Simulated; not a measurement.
Here is the system:

MoPd:
```
MoPd
1.0
    0.00000     2.57272     2.57272
    2.57272     0.00000     2.57272
    2.57272     2.57272     0.00000
Pd Mo
1 1
Cartesian
  0.00000   0.00000   0.00000
  2.57272   2.57272   2.57272
```

This is the PBEsol-relaxed structure.

Q: All from PBEsol in a plane-wave PAW code, unless another level is named. Estimate the density of states at the Fermi level.

A: 1.7 states/eV per atom (mean over ±0.08 eV).

Q: What about the formation energy from the elements (no fitted shifts)?

A: 110 kJ/mol of atoms.

Q: What about the gap with spin–orbit coupling?

A: none (metallic).

Space group Fm-3m (rock salt). The start of the workflow was typed in or built on a structure type; neither database checked (COD, Materials Project) lists it. Its standing as an ambient phase is unchecked. The cell was relaxed with PBEsol under the symmetry of its start. At this level the phase is mechanically unstable. No spin polarisation was allowed. Its formation energy is positive at this level, so the cell may be metastable or incomplete. The references are the lowest solids computed at this level, not always the standard phases. Spin–orbit coupling is left out wherever it is not named.

Potentials: the earlier of the program's two PAW sets. The files were generated under PBE; for other functionals the program regenerates the frozen cores, and for LDA and PBEsol the local potential too.
